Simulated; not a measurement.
**A sublattice moved along a line in MnPt3**

These are results of DFT PBE, scalar-relativistic, plane waves, PAW, not measurements. Settings: plane waves to 420 eV, k-mesh 12×12×12 (Γ-centred), Gaussian smearing 0.15 eV. Spin–orbit coupling is left out, which matters for the heavy elements here. Collinear spins, started from moments 4.2, 0.2, 0.2, 0.2 μB in atom order; the magnetic state may not be the lowest. Energies are free energies at this smearing, counted from the undisturbed cell; pressure is positive in compression.

The starting cell (relaxed at this level; with this scan's settings it stands at 0.1 GPa; it needn't be the usual structure):

```
Mn Pt
1.0
     3.92662    0.00000    0.00000
     0.00000    3.92662    0.00000
     0.00000    0.00000    3.92662
Mn Pt
1 3
Direct
  0.00000 0.00000 0.00000
  0.00000 0.50000 0.50000
  0.50000 0.00000 0.50000
  0.50000 0.50000 0.00000
```

Every Mn atom is moved by x along the Cartesian unit vector (0.577, 0.577, 0.577); the cell and all other atoms stay fixed. The cell is metallic on the mesh throughout.

| x (Å) | ΔE (meV/cell) |
| --- | --- |
| -0.3000 | 305.1 |
| -0.1500 | 71.6 |
| 0.0000 | 0.0 |
| 0.2250 | 165.6 |

(1) Predict the pressure (GPa) at each point.

Results:

(1)
```csv
x (Å),pressure (GPa)
-0.3000,3.5
-0.1500,0.9
0.0000,0.1
0.2250,1.9
```

Cost: 4 runs of about 8.1 core-minutes in all, on AMD EPYC 7R43 (Zen 3) (shared hosts).